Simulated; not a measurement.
Te₂Pd in space group R-3m (No. 166; Pd on 3a, Te on 6c) at seven volumes, the unnamed program at the LDA level (PAW), shape and atoms relaxed at each. One row is withheld.

```csv
V (Å³/atom),P (GPa)
22.381,5.82
23.119,?
23.857,1.52
24.595,0.00
25.333,-0.98
26.070,-1.82
26.808,-2.41
```

Problem. Fit the shown pressures and predict the withheld one.

Solution. P = (3/2)B₀(x^(7/2) − x^(5/2))[1 + (3/4)(B′ − 4)(x − 1)] with x = (V₀/V)^(2/3). Least squares on the six rows gives V₀ = 24.630 Å³/atom, B₀ = 41.1 GPa, B′ = 8.47. At V = 23.119, x = 1.0431 and P = 3.38 GPa. The run itself gave 3.46 GPa.

A made-up cell: these elements were put on the sites of a structure type; neither database checked (COD, Materials Project) lists it. COD files the formula under space group No. 164, so this cell is another polymorph or a model. Whether it is the stable phase at ambient conditions was not checked. The cell was relaxed with LDA under the symmetry of its start; of distortions, only those at the zone centre were tested. No spin polarisation was allowed. A crystal of weakly bound layers computed without a dispersion correction: the cell and the soft elastic constants depend strongly on that. Scalar-relativistic: spin–orbit coupling is off unless named, which matters more the heavier the elements.

Potentials: the earlier of the program's two PAW sets. The files were generated under PBE; for other functionals the program regenerates the frozen cores, and for LDA and PBEsol the local potential too.
